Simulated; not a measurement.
hypothetical WGe2 (fluorite type, space group Fm-3m)

```
WGe2
1.0
    0.00000     3.02420     3.02420
    3.02420     0.00000     3.02420
    3.02420     3.02420     0.00000
W Ge
1 2
Direct
  0.00000   0.00000   0.00000
  0.25000   0.25000   0.25000
  0.75000   0.75000   0.75000
```

The slice is a {100} plane (indices of the conventional cell) through the point (0.000, 0.000, 0.000) (fractional), spanned by u = [100] and v = [0 1 -1] in vectors of this cell: u (4.28 Å) and v (4.28 Å, at 90° to u). It covers one period; positions are fractions (u, v).

All values below come from PBEsol (plane waves to 420 eV, PAW, scalar-relativistic). k mesh 13×13×13. Inside the PAW spheres the values are not all-electron values, and peaks at nuclei hang on which shells count as valence. Spin-orbit coupling is left out, though W is heavy. WGe2 is run without spin polarisation. WGe2 was placed on the fluorite prototype; in this space group it isn't among the measured cells at hand, so it is a hypothetical phase, unless it forms under other conditions. WGe2 was relaxed with its symmetry unable to fall.

Three fields on this plane, each scaled to ten steps between its own extremes (0 low, 9 high; the total valence density on a logarithmic scale, the potential cut 8 eV below its top; x marks points blanked near nuclei; v = 0 in the bottom row):

Map A
```
|xxxxxxx567999999999765xxxxxx|
|xxxxxxx567899999998765xxxxxx|
|xxxxxx54578888888887545xxxxx|
|xxxxxx44567777777776544xxxxx|
|xxxxx4445666655566665444xxxx|
|xxx54444555544444555544445xx|
|6554444444433333334444444455|
|6665555443322222223344555566|
|7777665433211111112334566777|
|9988765432110000011234567889|
|9998765321100000001123567899|
|9998764321000000000123467899|
|9998754321000000000123457899|
|9998754321000000000123457899|
|9998754321000000000123457899|
|9998764321000000000123467899|
|9998765321100000001123567899|
|9988765432110000011234567889|
|7777665433211111112334566777|
|6665555443322222223344555566|
|6554444444433333334444444455|
|xxx54444555544444555544445xx|
|xxxxx4445666655566665444xxxx|
|xxxxxx44567777777776544xxxxx|
|xxxxxx54578888888887545xxxxx|
|xxxxxxx567899999998765xxxxxx|
|xxxxxxx567999999999765xxxxxx|
|xxxxxxx567999999999765xxxxxx|
```

Map B
```
|xxxxxxx988777777777889xxxxxx|
|xxxxxxx987777777777789xxxxxx|
|xxxxxx98777666666677789xxxxx|
|xxxxxx98776666666667789xxxxx|
|xxxxx9876665555555666789xxxx|
|xxx99876655555555555667899xx|
|9998876655444444444556678899|
|8887766554443333344455667788|
|8877765544332222233445567778|
|7777665443322212223344566777|
|7776655443221111122344556677|
|7776655432211101112234556677|
|7776654432211000112234456677|
|7776655432110000011234556677|
|7776654432211000112234456677|
|7776655432211101112234556677|
|7776655443221111122344556677|
|7777665443322212223344566777|
|8877765544332222233445567778|
|8887766554443333344455667788|
|9998876655444444444556678899|
|xxx99876655555555555667899xx|
|xxxxx9876665555555666789xxxx|
|xxxxxx98776666666667789xxxxx|
|xxxxxx98777666666677789xxxxx|
|xxxxxxx987777777777789xxxxxx|
|xxxxxxx988777777777889xxxxxx|
|xxxxxxx988777777777889xxxxxx|
```

Map C
```
|xxxxxxx003455555554300xxxxxx|
|xxxxxxx003566666665300xxxxxx|
|xxxxxx00145666666654100xxxxx|
|xxxxxx00356777777765300xxxxx|
|xxxxx0024677777777764200xxxx|
|xxx00014677888888877641000xx|
|0000024577888888888775420000|
|0001346778899999998877643100|
|2334567788999999999887765433|
|4455677889999999999988776554|
|5566778899999999999998877665|
|5566778899999999999998877665|
|5566778899999999999998877665|
|5566778899999999999998877665|
|5566778899999999999998877665|
|5566778899999999999998877665|
|5566778899999999999998877665|
|4455677889999999999988776554|
|2334567788999999999887765433|
|0001346778899999998877643100|
|0000024577888888888775420000|
|xxx00014677888888877641000xx|
|xxxxx0024677777777764200xxxx|
|xxxxxx00356777777765300xxxxx|
|xxxxxx00145666666654100xxxxx|
|xxxxxxx003566666665300xxxxxx|
|xxxxxxx003455555554300xxxxxx|
|xxxxxxx002455555554200xxxxxx|
```

Q: Assign the maps to these fields: electron localisation function (ELF); valence electron density; electrostatic potential energy of an electron, from the cell's mean.

A: A is the electron localisation function (ELF); B is the valence electron density; C is the electrostatic potential energy of an electron, from the cell's mean.
